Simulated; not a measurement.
YOF in space group R-3m (No. 166; Y on 6c, O on 6c, F on 6c) under volume change, the unnamed program at the LDA level (PAW), shape and atoms relaxed at each volume.

```json
[
 {"V (Å³/atom)": "11.360", "E − E(relaxed) (meV/atom)": "60.1", "P (GPa)": "18.67", "gap on the k-mesh (eV)": "5.10"},
 {"V (Å³/atom)": "11.735", "E − E(relaxed) (meV/atom)": "25.2", "P (GPa)": "11.39", "gap on the k-mesh (eV)": "5.05"},
 {"V (Å³/atom)": "12.109", "E − E(relaxed) (meV/atom)": "5.9", "P (GPa)": "5.23", "gap on the k-mesh (eV)": "5.01"},
 {"V (Å³/atom)": "12.484", "E − E(relaxed) (meV/atom)": "0.0", "P (GPa)": "0.00", "gap on the k-mesh (eV)": "4.96"},
 {"V (Å³/atom)": "12.858", "E − E(relaxed) (meV/atom)": "5.3", "P (GPa)": "-4.40", "gap on the k-mesh (eV)": "4.91"},
 {"V (Å³/atom)": "13.233", "E − E(relaxed) (meV/atom)": "20.0", "P (GPa)": "-8.05", "gap on the k-mesh (eV)": "4.87"},
 {"V (Å³/atom)": "13.608", "E − E(relaxed) (meV/atom)": "42.3", "P (GPa)": "-10.99", "gap on the k-mesh (eV)": "4.83"}
]
```

Task: What does a third-order Birch–Murnaghan fit give for V₀, B₀ and B′?

Result: V₀ = 12.48 Å³/atom, B₀ = 158 GPa, B′ = 4.8.

Task: How does the gap respond to pressure near equilibrium?

Result: dE_g/d ln V ≈ -1.5 eV, so dE_g/dP = −(dE_g/d ln V)/B₀ ≈ 9.6 meV/GPa (for the gap sampled on this mesh).

The first step of the workflow began from a Materials Project structure, measured or hypothetical; the Crystallography Open Database files this formula in space group No. 166, but the cells were not matched. Whether it is the stable phase at ambient conditions was not checked. Symmetry was held in the LDA relaxation; whether a distortion lowers the energy is not shown. The run is not spin-polarised. Spin–orbit coupling is left out wherever it is not named.

Potentials: the earlier of the program's two PAW sets. The files were generated under PBE; for other functionals the program regenerates the frozen cores, and for LDA and PBEsol the local potential too.
